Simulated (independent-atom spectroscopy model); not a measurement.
X-ray reflectivity of CuO / Si

Model calculation of the specular X-ray reflectivity by Parratt recursion with Névot-Croce roughness and Henke factors; no beam divergence or background; θ is the grazing angle of incidence, not 2θ. Photon energy 6930.3 eV; layers from the top.

```tsv
layer	density (g/cm³)	thickness (nm)	roughness of its top (nm)
CuO	5.99	2.3	0.64
Si	2.33	substrate	0.62
```

(θ (°), log₁₀ R): (0.100, -0.01), (0.150, -0.01), (0.200, -0.02), (0.250, -0.07), (0.300, -0.67), (0.350, -0.98), (0.400, -1.19), (0.450, -1.37), (0.500, -1.52), (0.550, -1.65), (0.600, -1.78), (0.650, -1.89), (0.700, -2.01), (0.750, -2.11), (0.800, -2.22), (0.850, -2.32), (0.900, -2.43), (0.950, -2.53), (1.000, -2.64), (1.050, -2.74), (1.100, -2.85), (1.150, -2.95), (1.200, -3.06), (1.250, -3.18), (1.300, -3.29), (1.350, -3.41), (1.400, -3.53), (1.450, -3.65), (1.500, -3.78), (1.550, -3.91), (1.600, -4.05), (1.650, -4.19), (1.700, -4.33), (1.750, -4.49), (1.800, -4.65), (1.850, -4.82), (1.900, -5.00), (1.950, -5.19), (2.000, -5.39), (2.050, -5.60), (2.100, -5.82), (2.150, -6.05), (2.200, -6.25), (2.250, -6.41), (2.300, -6.49), (2.350, -6.51), (2.400, -6.49), (2.450, -6.47), (2.500, -6.45), (2.550, -6.43), (2.600, -6.44), (2.650, -6.45), (2.700, -6.47), (2.750, -6.50), (2.800, -6.55), (2.850, -6.60), (2.900, -6.65), (2.950, -6.72), (3.000, -6.79), (3.050, -6.87)

The reflectivity stays below one half from 0.3° on. Away from its ends the grid shows 1 minimum deeper than 0.02 in log₁₀ R, and log₁₀ R is -6.9 at 3.05°.
